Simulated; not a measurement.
Candidates compared on computed values. Bulk modulus and its pressure derivative give the pressure that a small compression needs; a soft, simple solid makes a sensitive pressure gauge, a stiff one a good anvil or seat.

The reference row is fcc Au. Hydrostatic compression by 3 % of the volume (V₀/V = 1.0309), no change of phase.

Levels of theory: B₀, B₀′: r²SCAN, Birch–Murnaghan fit of energy against volume; volume per atom: r²SCAN, relaxed cell.

Runs started from generated or typed cells of the structure named: fcc Au. Not checked to be the ambient phase: WIr3 (P6₃/mmc, hP8); LaIr3B2 (P6/mmm, hP6); IrGa (CsCl type). Spin–orbit coupling is left out unless named. In LaIr3B2 the relaxed cell changes shape abruptly between 0.97 and 0.94 of the volume (c drops from 3.05 to 2.92 Å while a grows), so its fitted B₀ and B₀′ may mix two branches and are less certain than the others.

The figures follow from the printed values by these rules: linear estimate = B₀ × compression; P = (B₀/B₀′)[(V₀/V)^B₀′ − 1]; modulus under load = B₀ + B₀′P; relative pressure = P/P_ref.

| crystal | B₀ (GPa) | B₀′ | V (Å³/atom) | linear estimate (GPa) | Murnaghan pressure (GPa) | modulus there (GPa) | pressure (relative) |
|---|---|---|---|---|---|---|---|
| WIr3 (P6₃/mmc, hP8) | 379 | 4.8 | 14.44 | 11 | 8.073 | 418 | 1.58 |
| LaIr3B2 (P6/mmm, hP6) | 240 | 4.3 | 13.88 | 7.2 | 7.803 | 274 | 1.53 |
| IrGa (CsCl type) | 244 | 4.9 | 13.86 | 7.3 | 8.008 | 283 | 1.57 |
| fcc Au, reference | 153 | 5.9 | 17.53 | 4.6 | 5.100 | 183 | 1.00 |

Question: Check the column «Murnaghan pressure (GPa)» against the rules: one row is wrong, and what depends on it inherits the slip. Find and correct it.

Answer: The row of WIr3 (P6₃/mmc, hP8) shows 8.073. From its own inputs, P = (379/4.8) × (1.0309^4.8 − 1) = 12.42 GPa. Carried on: modulus there: 379 + 4.8 × 12.42 = 439 GPa; relative pressure: 12.42/5.100 = 2.4. The other rows agree with the rules.

With the correction: Ranking by relative pressure, highest first: WIr3 (P6₃/mmc, hP8) (2.4 ± 0.12), IrGa (CsCl type) (1.57 ± 0.079) ≈ LaIr3B2 (P6/mmm, hP6) (1.53 ± 0.077), fcc Au (1.00 ± 0.050). The ± follows from allowances picked for this note (B₀ 5 %, B₀′ 0.4), carried to first order and added in quadrature, each row's own inputs moving alone; ≈ joins neighbours closer than their two ± added in quadrature.

B₀′ is the least certain number of such a fit, often by half a unit. Where several phases of a formula are at hand, those over 0.1 eV/atom above the lowest were not drawn (by r²SCAN where it compared them, else by the largest value; a layered or molecular lowest phase counts only with a dispersion term); other phases could lie lower still. Rows were sampled with a lean to familiar crystals, related or not, whatever their agreement with measurement; tables with many equal figures were not kept. Limits of the draw: no layered crystals, B₀′ of 2 to 8; no unfamiliar magnets, and cubic perovskites only if shown or known to be stable. As a rule kept out of such tables: 4f compounds, open-shell compounds run without a Hubbard term, cells found unstable in the tests at hand, cells close to a higher symmetry, and runs set to a pressure or over 12 % in volume from the crystal's fullest run.
